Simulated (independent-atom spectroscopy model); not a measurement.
## Gd₃Mn₂C₆: electron backscattering and penetration

Material: Gd₃Mn₂C₆, density 7.506 g/cm³ (from a DFT-relaxed cell). Monte Carlo simulation with 6000 electron tracks, free-atom Dirac elastic cross sections and the Joy-Luo stopping power; no straggling, secondaries or channelling.

Beam tilt 60° from the normal.

```tsv
beam (keV)	backscatter coefficient	mean exit energy / beam energy	depth holding 99 % of tracks (nm)	median deposition depth (nm)	radius holding 90 % of exits (nm)
7	0.55	0.78	220	54	130
15	0.56	0.80	720	180	420
25	0.56	0.81	1700	440	940
```

Run: 1.2 s of CPU time on 1 thread of Intel(R) Xeon(R) Processor @ 2.60GHz (shared host), peak memory 0.87 GiB.
